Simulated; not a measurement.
## How far is this BiSbS from the hull?

Theory: DFT PBE, scalar-relativistic, plane waves, PAW. Settings: cutoff 420 eV, Γ-centred meshes spaced at most about 0.3 Å⁻¹, and about 0.25 Å⁻¹ or finer for metals (2π included), Gaussian smearing. No spin polarisation.

Energies over the elements count from the elements' standard structures at the same level, with no fitted energy shifts.

Temperature and zero-point effects are left out. Weakly bound directions are ill-defined at this level, which has no dispersion term (Bi2S3 Pnma). Spin–orbit coupling, which can matter for Bi and Sb, is left out. The reference form of S is held partly by dispersion forces, which this level lacks.

The competitors are the elements and 7 reference phases of this chemical system (from databases or known types: Bi2S, Bi2S3, Bi3Sb, Bi4S3, BiS2, BiSb, Sb2S3), relaxed at the same level; other known phases may be missing.

The candidate was reached from: CeCuSi type (P-6m2).

```
Sb Bi S
1.0
     5.33227    0.00000    0.00000
    -2.66614    4.61788    0.00000
     0.00000    0.00000    3.12175
Sb Bi S
1 1 1
Direct
  0.00000 0.00000 0.50000
  0.33333 0.66667 0.50000
  0.66667 0.33333 0.00000
```

Question: Is it stable, and against what?

Answer: Not stable. Its formation energy is 0.331 eV/atom. The lowest competing mixture at this composition is this:

```tsv
phase	space group	source	share of atoms	ΔE_f (eV/atom)
Sb	-	element	0.2222	-0.0015
Bi2S3	Pnma (No. 62)	Materials Project	0.5556	-0.362
BiSb	R3m (No. 160)	Materials Project	0.2222	-0.008
```

The lowest database cell of Sb (-0.0015) lies slightly below the reference, hence the non-zero entry.

The mixture lies at -0.203 eV/atom, and the candidate lies 0.53 eV/atom above it. The candidate matches no cell in the subsets of the Crystallography Open Database and the Materials Project at hand. The margin is far too high for a likely synthesis.
